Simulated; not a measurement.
InAs (zinc blende), relaxed with LDA (plane waves, PAW): a = 6.0256 Å, b = 6.0256 Å, c = 6.0256 Å, α = 90.00°, β = 90.00°, γ = 90.00°.

* **ΔH_f (eV/atom)**: -0.21
* **B₀ by P(V) fit (GPa)**: 60.0

**Question.** The same phase is relaxed and computed with PBE in the same code. What are the cell and these values now?

**Answer.** a = b = c = 6.187 Å, α = β = γ = 90.00°.

- ΔH_f (eV/atom) = -0.24
- B₀ by P(V) fit (GPa) = 48.4

All cells were relaxed under the symmetry of their starts (and spin orders); stability against distortions was not tested throughout. Scalar-relativistic: spin–orbit coupling is off unless named, which matters more the heavier the elements.

Potentials: the earlier of the program's two PAW sets. The files were generated under PBE; for other functionals the program regenerates the frozen cores, and for LDA and PBEsol the local potential too.

The program is a plane-wave DFT code.

Formation energies count from the lowest solids of the elements computed at the same level, not from gases.
